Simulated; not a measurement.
ZnO (rock salt, Fm-3m), r²SCAN (plane waves, PAW): ε∞ = 4.77, cell volume 19.43 Å³. Infrared-active transverse modes:

```csv
ω_TO (cm⁻¹),oscillator strength S_xx (e²/amu)
240.2,0.4481
```

Q: Compute the static dielectric constant.

A: Each mode adds (4.921e7/V) S/ω²: 19.67. So ε0 = 24.4.

Q: What LO frequency does the Lyddane–Sachs–Teller relation give?

A: ω_LO = ω_TO √(ε0/ε∞) = 544 cm⁻¹.

This is a known high-pressure phase of the composition, computed here at zero pressure and temperature. The cell was relaxed with r²SCAN under the symmetry of its start; phonons on a q-mesh show no instability.

Potentials: the later of the program's two PAW sets.
